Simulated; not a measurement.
ZnS:
```
CELL_PARAMETERS angstrom
      0.00000     2.69451     2.69451
      2.69451     0.00000     2.69451
      2.69451     2.69451     0.00000
ATOMIC_POSITIONS crystal
  S  0.75000 0.75000 0.75000
  Zn 0.00000 0.00000 0.00000
```

Relaxed with r²SCAN.

Give charges and volumes of the independent atoms from Bader basins, DFT-r²SCAN with PAW potentials.



```json
[
 {"atom": "S1", "Bader charge (e)": "-0.96", "Bader volume (Å³)": "26.0"},
 {"atom": "Zn2", "Bader charge (e)": "+0.96", "Bader volume (Å³)": "13.1"}
]
```

Space group F-43m (zinc blende). The r²SCAN relaxation kept the symmetry of its start.

Potentials: the later of the program's two PAW sets.
